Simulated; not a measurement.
# Which starts lead to the lowest Al₅P₂ cell?

Theory: DFT PBE, scalar-relativistic, plane waves, PAW. The screen uses 420 eV, coarse Γ-centred meshes (up to 0.6 Å⁻¹ on the start cell), Gaussian smearing of 0.2 eV, tolerances of 0.08 eV/Å and 0.8 GPa and 16 steps at most, with the symmetry of each start kept. No spin polarisation. Energies are free energies per atom, good to about 0.1 eV/atom between metallic cells, end volumes are rough, and groups of ends are read at 0.1 Å.

The candidates are structure types from databases with the species swapped, cells proposed by chemical analogy and random cells on Wyckoff sites, with guessed sizes.

```
 #                     made from                            sites  V start (Å³/atom)
 1         random sites (P6/mmm)              Al 2d, 2c, 1a; P 2e               18.9
 2           random sites (Immm)                  Al 8k, 2d; P 4i               20.0
 3             random sites (P3)          Al 1c, 3d, 1a; P 1a, 1b               19.2
 4            Ga2Te5 cell (I4/m)                  Al 8h, 2a; P 4d               18.4
 5           random sites (C2/m)                  Al 8j, 2b; P 4i               17.0
 6           random sites (Cmm2)                  Al 2a, 8f; P 4e               17.5
 7               Ta2O5 cell (C2)              Al 4c, 4c, 2b; P 4c               14.6
 8           random sites (P3m1)          Al 3d, 1c, 1a; P 1b, 1b               17.0
 9           random sites (C222)                  Al 8l, 2d; P 4e               20.1
10          random sites (F-43m)             Al 4b, 16e; P 4d, 4c               18.8
11           random sites (C2/m)                  Al 2d, 8j; P 4g               18.0
12              B5W2 cell (R-3m)              Al 6c, 6c, 3b; P 6c               13.7
13            random sites (P-1)  Al 1c, 1d, 1h, 1f, 1g; P 1e, 1a               16.1
14           random sites (P31m)              Al 3c, 1a, 1a; P 2b               17.8
15    proposed by analogy (C2/c)              Al 8f, 8f, 4e; P 8f               16.1
16             Cu5Ge2 cell (R3m)  Al 3a, 3a, 3a, 3a, 3a; P 3a, 3a               15.9
17             Ta2O5 cell (Pmmm)      Al 2q, 1h, 1b, 1e; P 1d, 1a               19.1
18           random sites (P4mm)                  Al 1b, 4e; P 2c               16.2
19   proposed by analogy (P-3m1)              Al 2c, 2d, 1b; P 2d               17.7
20         random sites (P6/mmm)                  Al 2c, 3g; P 2d               16.1
21   proposed by analogy (P-4m2)              Al 1a, 2f, 2g; P 2g               18.2
22           random sites (Pmmm)          Al 2t, 2n, 1b; P 1e, 1a               18.4
23           random sites (P6mm)              Al 3c, 2b; P 1a, 1a               16.7
24   proposed by analogy (I-4m2)          Al 2a, 4e, 2d, 2c; P 4f               18.2
25           random sites (R-3m)              Al 6c, 3a, 6c; P 6c               18.6
26  proposed by analogy (P4/mbm)                  Al 2d, 8i; P 4h               16.1
27         random sites (P6/mmm)                  Al 1a, 4h; P 2e               18.1
28            Rb2Te5 cell (C2/m)                  Al 2a, 8j; P 4i               18.4
29           random sites (Cmmm)              Al 8n, 2c; P 2b, 2d               17.7
30            random sites (P-1)      Al 1b, 1c, 2i, 1g; P 1a, 1e               20.6
```

**Question.** Rank the ends, and say which starts fall together.

**Answer.** The lowest end has space group I-4m2 (No. 119) and 20.7 Å³/atom; only candidate 24 reaches it. The lowest start before relaxing, candidate 24, is that one. 5 other ends lie within 0.1 eV/atom of it, so the top isn't resolved yet.

| # | E start (eV/atom) | E end (eV/atom) | end group | V end (Å³/atom) | finished | same end as |
| --- | --- | --- | --- | --- | --- | --- |
| 24 | 0.10 | 0.00 | I-4m2 | 20.7 | yes | - |
| 21 | 0.18 | 0.00 | P-4m2 | 20.7 | yes | - |
| 12 | 1.87 | 0.04 | R-3m | 17.8 | stopped early | - |
| 19 | 0.30 | 0.08 | P-3m1 | 19.3 | yes | - |
| 15 | 0.36 | 0.09 | C2/c | 17.5 | yes | - |
| 7 | 0.96 | 0.09 | C2 | 18.1 | yes | - |
| 16 | 0.47 | 0.19 | R3m | 18.1 | stopped early | - |
| 23 | 2.42 | 0.21 | P6/mmm | 16.7 | yes | - |
| 3 | 3.09 | 0.22 | P-6 | 16.8 | yes | - |
| 2 | 0.66 | 0.23 | Immm | 18.8 | stopped early | - |
| 28 | 0.85 | 0.23 | C2/m | 17.7 | yes | - |
| 5 | 1.09 | 0.24 | C2/m | 18.5 | yes | - |
| 30 | 1.46 | 0.24 | P-1 | 18.7 | yes | - |
| 13 | 1.76 | 0.26 | P-1 | 17.4 | stopped early | - |
| 6 | 4.95 | 0.28 | Cmm2 | 19.1 | stopped early | - |
| 4 | 0.82 | 0.29 | I4/m | 20.5 | yes | - |
| 8 | 4.21 | 0.29 | P6mm | 16.7 | stopped early | - |
| 25 | 1.03 | 0.29 | R-3m | 16.5 | yes | - |
| 11 | 6.09 | 0.30 | C2/m | 18.3 | stopped early | - |
| 22 | 1.23 | 0.31 | Pmmm | 18.0 | yes | - |
| 14 | 1.47 | 0.32 | P6mm | 18.1 | yes | - |
| 26 | 0.44 | 0.33 | P4/mbm | 17.1 | yes | - |
| 29 | 0.72 | 0.33 | Cmmm | 18.4 | yes | - |
| 9 | 1.27 | 0.34 | Cmmm | 18.4 | yes | - |
| 18 | 5.11 | 0.50 | P4mm | 22.4 | stopped early | - |
| 1 | 1.86 | 0.52 | P6/mmm | 19.4 | yes | - |
| 27 | 2.46 | 0.53 | P6/mmm | 18.4 | yes | - |
| 17 | 1.01 | 0.76 | Pmmm | 24.4 | yes | - |
| 10 | 3.45 | 0.84 | F-43m | 24.2 | yes | - |
| 20 | 6.27 | 1.13 | P6/mmm | 41.9 | yes | - |

Energies count from the lowest end; groups are read at 0.1 Å. Cells stopped early, at the step cap or the time limit, are upper bounds. Ends are matched loosely, so a merged end can be a slightly distorted copy, and ends listed apart can be strained forms of one structure.

The runs shown took about 11 CPU minutes on Intel(R) Xeon(R) 6975P-C (Granite Rapids), a shared host. Some candidate types were left out of the draw beforehand, so a known form may be missing.
